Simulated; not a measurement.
The start is a generated trial cell of Sn in the AFLOW prototype A_hP6_194_h (as in C). The cell and all atomic positions are relaxed at zero pressure with PBEsol (plane waves to 420 eV, PAW, scalar-relativistic). First-step values are on the input's coarse k-mesh.

Input (later rounds restart from its end on a renewed k-mesh):
Input:
```yaml
crystal:
  lattice:
    - [6.937412, 0, 0]
    - [-3.468706, 6.007975, 0]
    - [0, 0, 3.9466439]
  atoms:
    - { symbol: Sn, position: [0.44799, 0.89598, 0.25] }
    - { symbol: Sn, position: [0.55201, 0.44799, 0.75] }
    - { symbol: Sn, position: [0.10402, 0.55201, 0.25] }
    - { symbol: Sn, position: [0.55201, 0.10402, 0.75] }
    - { symbol: Sn, position: [0.44799, 0.55201, 0.25] }
    - { symbol: Sn, position: [0.89598, 0.44799, 0.75] }
basis: { ecutwfc: 420, ecutrho_ratio: 4, xc_grid: 2, fft_grid_basis: typed }
kpoints: { mp_grid: { grid: [6, 6, 8] } }
hamiltonian:
  xc: pbesol
  dispersion: none
  pseudopotentials: { paw: { folder: ./paw }, kind: paw }
scf: { occupations: { method: fermi_dirac, width: 0.05 } }
relax: { f_tol: 0.01, max_steps: 100, cell: { stress_tol: 0.02 } }
output: { forces: true, stress: true }
```

```yaml
initial_pressure: "+56.9 GPa (positive: the cell is compressed)"
largest_initial_force: 2.77 eV/Å, on Sn1, Sn2, Sn3, Sn4, Sn5, Sn6 (atoms numbered as listed)
outcome: The space group stays P6₃/mmc (No. 194) (the run could not lower it); the end is AFLOW prototype A_hP6_194_h (as in C), with 6 atoms in the primitive cell
energy_released: 2.15 eV/atom
volume_change: +76.1 %, from 27.42 to 48.28 Å³/atom
optimiser_moves: 15
```

Relaxed structure:

Space group P6₃/mmc (No. 194); a = 8.437 Å, b = 8.437 Å, c = 4.698 Å, α = 90.00°, β = 90.00°, γ = 120.00°

```csv
atom,site,symmetry,x,y,z
Sn,6h,mm2,0.1054,0.5527,0.2500
```

Final values are on a 7×7×10 k-mesh of the relaxed cell. No spin polarisation in the result.

The run could not lose the symmetry of its start, so the end can be a saddle point.

The relaxed structure here is a generated cell of Sn: the first start was made by placing the elements on the sites of a structure type, and the end was not matched to a known phase here, so it may be hypothetical. Known forms of Sn include space group No. 141, 227.
